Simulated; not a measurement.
From formation energies to a reaction energy: Ti4Ga

Theory: DFT PBE, scalar-relativistic, plane waves, PAW. All cells share a 420 eV cutoff and Γ-centred k meshes spaced at most about 0.3 Å⁻¹ (about 0.25 or finer for metals, 2π included). No spin polarisation.

Energies over the elements count from the elements' standard structures at the same level, with no fitted energy shifts.

Temperature and zero-point effects are left out.

A trial structure of Ti4Ga (reached from: FeCl4 type (Cmmm); relaxed: space group Cmmm (No. 65), a = 6.672 Å, b = 9.270 Å, c = 3.020 Å) has a formation energy of 0.171 eV/atom. At its composition the lowest mixture among the elements and 8 reference phases computed alike (others may be missing) consists of these:

```json
{"phase": "Ti (solid)", "source": "element", "ΔE_f (eV/atom)": "-0.005"}
{"phase": "Ti3Ga (P6_3/mmc)", "source": "Materials Project", "ΔE_f (eV/atom)": "-0.322"}
```

The lowest database cell of Ti (-0.005) lies slightly below the reference, hence the non-zero entry.

Question: Write the balanced decomposition and find its energy per atom, per formula unit and per mole of formula units.

Answer: Balancing Ti and Ga gives Ti4Ga → Ti + Ti3Ga. The left side holds 5 atoms, and the products take 1/5 (Ti) and 4/5 (Ti3Ga) of them. The mixture therefore lies at 1/5 × (-0.005) + 4/5 × (-0.322) = -0.259 eV/atom. The reaction energy is -0.259 − (0.171) = -0.430 eV/atom. Times 5 atoms that is -2.150 eV per Ti4Ga, and times 96.485 it is -207 kJ per mole of Ti4Ga. Decomposition is downhill, so the trial structure is unstable against this mixture.
